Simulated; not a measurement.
Given:

BeS:
```yaml
crystal:
  lattice:
    - [3.42358, 0.00000, 0.00000]
    - [-1.71179, 2.96490, 0.00000]
    - [0.00000, 0.00000, 7.74641]
  atoms:
    - { symbol: Be, position: [0.00000, 0.50000, 0.33333] }
    - { symbol: Be, position: [0.50000, 0.50000, 0.66667] }
    - { symbol: Be, position: [0.50000, 0.00000, 0.00000] }
    - { symbol: S, position: [0.00000, 0.50000, 0.83333] }
    - { symbol: S, position: [0.50000, 0.50000, 0.16667] }
    - { symbol: S, position: [0.50000, 0.00000, 0.50000] }
```

This is the PBEsol-relaxed structure.

### Question
All from the unnamed program at the PBEsol level (PAW), unless another level is named. Predict the static dielectric constant ε0 (ions relaxed, cell fixed).

### Answer
11.1 (xx = yy), 11.4 (zz).

### Question
And the electronic dielectric constant ε∞ (DFPT)?

### Answer
6.88 (xx = yy), 7.51 (zz).

### Question
What about the Born charges (a third of the trace)?

### Answer
Be +1.87, S -1.87 e.

Space group P6_422. The start of the workflow was typed in or built on a structure type; neither database checked (COD, Materials Project) lists it. COD files the formula under space group No. 216, so this cell is another polymorph or a model. Its standing as an ambient phase is unchecked. The cell was relaxed with PBEsol under the symmetry of its start; phonons on a q-mesh show no instability.

Potentials: the later of the program's two PAW sets.
